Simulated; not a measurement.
SiS$_{2}$ (I-42d), relaxed with r²SCAN (plane waves, PAW): a = b = 5.555 Å, c = 8.696 Å, α = β = γ = 90.00°.

| Property | Value |
|---|---|
| gap (eV) | 3.54 |
| ΔH_f (eV/atom) | -0.74 |
| B₀ by P(V) fit (GPa) | 28.4 |
| electron conductivity mass (mₑ) | 0.51 |

Question: The same phase is relaxed and computed with PBE in the same code. What are the cell and these values now?

Answer: a = b = 5.6524 Å, c = 8.7165 Å, α = β = γ = 90.00°.

* **gap (eV)**: 3.26
* **ΔH_f (eV/atom)**: -0.63
* **B₀ by P(V) fit (GPa)**: 23.6
* **electron conductivity mass (mₑ)**: 0.58

Standing as an ambient phase not checked: SiS2, I-42d (Si on 4a, S on 8d). All cells were relaxed under the symmetry of their starts (and spin orders); stability against distortions was not tested throughout.

Potentials: the later of the program's two PAW sets.

The program is a plane-wave DFT code.

Formation energies count from the lowest solids of the elements computed at the same level, not from gases.
